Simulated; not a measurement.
**How far is this Ge3Rh from the hull?**

All numbers below come from an electronic-structure code, DFT PBE, scalar-relativistic, plane waves, PAW. Settings: cutoff 420 eV, Γ-centred meshes spaced at most about 0.3 Å⁻¹, and about 0.25 Å⁻¹ or finer for metals (2π included), Gaussian smearing. No spin polarisation.

The zero of energy is the elements' standard structures at the same level; no fitted shifts are applied.

All energies are static (0 K, no zero-point motion).

The competitors are the elements and 5 reference phases of this chemical system (from databases or known types: Ge3Rh5, Ge4Rh, GeRh, GeRh2, GeRh3), relaxed at the same level; other known phases may be missing.

The candidate was reached from: Zr3Sn type (Pm-3n).

Space group Pm-3n (No. 223). a = 5.138 Å, b = 5.138 Å, c = 5.138 Å, α = 90.00°, β = 90.00°, γ = 90.00°
| atom | site | symmetry | x | y | z |
| --- | --- | --- | --- | --- | --- |
| Ge | 6c | -4m.2 | 0.2500 | 0.0000 | 0.5000 |
| Rh | 2a | m-3. | 0.0000 | 0.0000 | 0.0000 |

The lowest competing mixture at this composition:

```csv
phase,space group,source,share of atoms,ΔE_f (eV/atom)
Ge,-,element,0.5000,-0.0032
GeRh,Pnma (No. 62),Materials Project,0.5000,-0.540
```

The lowest database cell of Ge (-0.0032) lies slightly below the reference, hence the non-zero entry.

Problem. What are the hull's energy here, the candidate's formation energy and its margin?

Solution. The hull lies at -0.272 eV/atom, the weighted sum of the last column. The candidate has 0.090 eV/atom, which is 0.36 eV/atom above it. The candidate matches no cell in the subsets of the Crystallography Open Database and the Materials Project at hand. A phase this far over the hull is unlikely to be made. It has the A15 type. It holds Ge–Ge chains (shortest 2.57 Å).
